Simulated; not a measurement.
# Mg2S3 and its competing phases

The calculation used an electronic-structure code, DFT PBE, scalar-relativistic, plane waves, PAW. All cells share a 420 eV cutoff and Γ-centred k meshes spaced about 0.3 Å⁻¹ or finer (0.25 for metals, 2π included). No spin polarisation.

Formation energies are uncorrected and refer to the elements' standard structures at the same level.

All energies are static (0 K, no zero-point motion). The reference form of S is held partly by dispersion forces, which this level lacks.

The competitors are the elements and 3 reference phases of this chemical system (from databases or known types: MgS, MgS2, MgS3), relaxed at the same level; other known phases may be missing.

The candidate was reached from: a cell proposed by chemical analogy.

Space group R-3m:H (No. 166). a = 3.864 Å, b = 3.864 Å, c = 22.751 Å, α = 90.00°, β = 90.00°, γ = 120.00°
| atom | site | symmetry | x | y | z |
| --- | --- | --- | --- | --- | --- |
| Mg | 6c | 3m | 0.0000 | 0.0000 | 0.2668 |
| S | 3a | -3m | 0.0000 | 0.0000 | 0.0000 |
| S | 6c | 3m | 0.3333 | 0.6667 | 0.1205 |

Question: Into what would it decompose?

Answer: Its formation energy is -1.060 eV/atom. The lowest competing mixture at this composition is this:

```tsv
phase	space group	source	share of atoms	ΔE_f (eV/atom)
S	-	element	0.2000	-0.0011
MgS	Fm-3m (No. 225)	textbook type	0.8000	-1.444
```

The lowest database cell of S (-0.0011) lies slightly below the reference, hence the non-zero entry.

The mixture lies at -1.155 eV/atom, and the candidate lies 95 meV/atom above it (96 meV/atom from unrounded values). The candidate matches no cell in the subsets of the Crystallography Open Database and the Materials Project at hand. It is metastable at best. Phonons aren't part of this comparison. It holds S–S pairs (shortest 2.10 Å).
